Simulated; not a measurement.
An input:

Input:
```yaml
crystal:
  lattice:
    - [6.6829252671, 2.9960536669, 0.0]
    - [-6.6829252671, 2.9960536669, 0.0]
    - [-6.6164523849, 0.0, 6.7400145584]
  atoms:
    - { symbol: Ge, position: [0.5106223828, 0.4893776172, 0.0188478963] }
    - { symbol: Ge, position: [0.915656298, 0.084343702, 0.6326521676] }
    - { symbol: Sb, position: [0.3168674411, 0.6831325589, 0.2071770781] }
    - { symbol: Sb, position: [0.6886773313, 0.3113226687, 0.7951230265] }
    - { symbol: Te, position: [0.1908811806, 0.8091188194, 0.7797368463] }
    - { symbol: Te, position: [0.6024863595, 0.3975136405, 0.389339463] }
    - { symbol: Te, position: [0.9953209072, 0.0046790928, 0.9916362709] }
    - { symbol: Te, position: [0.3897144314, 0.6102855686, 0.5914691104] }
    - { symbol: Te, position: [0.789573668, 0.210426332, 0.1938181411] }
kpoints:
  mp_grid: { grid: [8, 8, 6] }
  band_path:
    path:
      - [[0.0, 0.0, 0.0], [0.3486676229, 0.3486676229, 0.0]]  # Γ-C
      - [[-0.3486676229, 0.6513323771, 0.0], [-0.5, 0.5, 0.0], [0.0, 0.0, 0.0], [-0.5, 0.5, 0.5], [-0.2508524789, 0.7491475211, 0.5]]  # C_2-Y_2-Γ-M_2-D
      - [[0.2508524789, 0.2508524789, 0.5], [0.0, 0.0, 0.5], [0.0, 0.0, 0.0]]  # D_2-A-Γ
      - [[0.0, 0.5, 0.5], [0.0, 0.0, 0.0], [0.0, 0.5, 0.0]]  # L_2-Γ-V_2
    npoints: 12
basis: { xc_grid: 2 }
hamiltonian:
  xc: pbesol
  pseudopotentials: { kind: paw }
scf:
  n_extra_bands: 18
  convergence: { dr2_threshold: 0.0000000001 }
  occupations: { method: gaussian, width: 0.05 }
checkpoint: { write: metal.run }
output:
  forces: true
  stress: true
  eigenvalues: true
  cutoff_correction: 700 eV
  dos:
    e_range: [-15.0, 12.0]
    de: 0.05
    nscf_kmesh: { grid: [12, 12, 9] }
    projected: { site_lists: { cell: [Ge, Sb, Te] } }
```

### Question
How many symmetry operations and irreducible k-points will the run report?

### Answer
2 operations, 114 of 384 k-points.

### Question
With a cutoff of 420 eV, how many plane waves at Γ?

### Answer
5287.

It took around 19 core-minutes (rough) on shared server cores.

Space group Cm. The workflow started from a Materials Project entry (that database holds measured and hypothetical structures alike); the Crystallography Open Database copy checked does not list it. It is not the phase usual at ambient conditions (space group No. 164). Symmetry was held in the PBEsol relaxation; its stability against distortions is not shown here. Scalar-relativistic: spin–orbit coupling is off unless named, which matters more the heavier the elements.

Potentials: the later of the program's two PAW sets.

The program is a plane-wave DFT code.
